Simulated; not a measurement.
Q: Each is relaxed and computed with LDA (plane waves, PAW). Which is the only metal?
A. InGaP2, R3m (In on 3a, Ga on 3a, P on 3a, P on 3a)
B. GaAs, wurtzite
C. Ga2BiAs, R3m (Ga on 3a, Ga on 3a, Bi on 3a, As on 3a)
D. GaSe, P6_3/mmc (Ga on 4f, Se on 4f)

A: C, Ga2BiAs, R3m (Ga on 3a, Ga on 3a, Bi on 3a, As on 3a). Ga2BiAs: metal; GaAs: gap 0.50 eV (direct); InGaP2: gap 0.68 eV (direct); GaSe: gap 0.85 eV (direct). Not the usual ambient phase: GaAs, wurtzite. Standing as an ambient phase not checked: Ga2BiAs, R3m (Ga on 3a, Ga on 3a, Bi on 3a, As on 3a); InGaP2, R3m (In on 3a, Ga on 3a, P on 3a, P on 3a). Weakly bound layers, chains or molecules computed without a dispersion correction, so cells and soft constants are ill determined: GaSe, P6_3/mmc (Ga on 4f, Se on 4f). Perhaps ordered models of mixed-site phases: InGaP2, R3m (In on 3a, Ga on 3a, P on 3a, P on 3a). All cells were relaxed under the symmetry of their starts (and spin orders); stability against distortions was not tested throughout. Spin–orbit coupling is left out wherever it is not named.

Potentials: the later of the program's two PAW sets.
